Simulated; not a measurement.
## Profile along the Ti–C line in TiC (rock salt)

TiC (rock salt)

Space group Fm-3m (No. 225); a = b = c = 4.333 Å, α = β = γ = 90.00°

```json
[
 {"atom": "Ti", "site": "4a", "symmetry": "m-3m", "x": "0.0000", "y": "0.0000", "z": "0.0000"},
 {"atom": "C", "site": "4b", "symmetry": "m-3m", "x": "0.5000", "y": "0.5000", "z": "0.5000"}
]
```
(The calculation used a cell of 2 atoms; values per cell refer to that cell.)

Fields along a shortest Ti–C line of a {100} plane (2.17 Å), from Ti to C, interpolated on the slice's grid (step about 0.2 Å). Computed with PBE (plane waves to 420 eV, PAW, scalar-relativistic). k mesh 18×18×18. Inside the PAW spheres the values are not all-electron values, and peaks at nuclei hang on which shells count as valence. The relaxation of TiC began in Pnma and ended in this group. TiC is run without spin polarisation. TiC was relaxed with its symmetry unable to fall.

```tsv
distance from Ti (Å)	valence electron density (e/Å³)	electron localisation function
0.00	10.13	x
0.22	9.55	x
0.43	6.74	0.59
0.65	2.85	0.65
0.87	0.83	0.30
1.08	0.51	0.28
1.30	0.65	0.68
1.52	1.05	0.78
1.74	1.55	0.59
1.95	1.73	x
2.17	1.66	x
```

x: too close to a nucleus for the ELF to mean much.

Density on the Ti–C line (2.17 Å) at its midpoint: 0.51 e/Å³. ELF at that point: 0.28.
